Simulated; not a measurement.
CoO (wurtzite, P6_3mc) under volume change, the unnamed program at the r²SCAN level (PAW), shape and atoms relaxed at each volume.

| V (Å³/atom) | E − E(relaxed) (meV/atom) | P (GPa) | gap on the k-mesh (eV) |
|---|---|---|---|
| 10.571 | 49.3 | 16.21 | 0.81 |
| 10.920 | 20.8 | 10.05 | 0.78 |
| 11.268 | 5.0 | 4.68 | 0.75 |
| 11.617 | 0.0 | 0.00 | 0.72 |
| 11.965 | 4.5 | -4.04 | 0.69 |
| 12.314 | 17.2 | -7.53 | 0.67 |
| 12.662 | 36.9 | -10.54 | 0.65 |

Problem. What does a third-order Birch–Murnaghan fit give for V₀, B₀ and B′?

Solution. V₀ = 11.62 Å³/atom, B₀ = 144 GPa, B′ = 3.7.

Problem. How does the gap respond to pressure near equilibrium?

Solution. dE_g/d ln V ≈ -0.9 eV, so dE_g/dP = −(dE_g/d ln V)/B₀ ≈ 6.1 meV/GPa (for the gap sampled on this mesh).

The workflow started from a Materials Project entry (that database holds measured and hypothetical structures alike); the Crystallography Open Database copy checked does not list it. It is not the phase usual at ambient conditions (space group No. 225). The cell was relaxed with r²SCAN under the symmetry of its start, as lowered by the spin order; whether a distortion lowers the energy is not shown. The final state is antiferromagnetic, chosen from 3 collinear starts compared on coarse meshes (ties went to the first, and starts can fall back to one state), not a proven ground state. Other orbital occupations within this spin state were not tried. No Hubbard U is applied.

Potentials: the later of the program's two PAW sets.
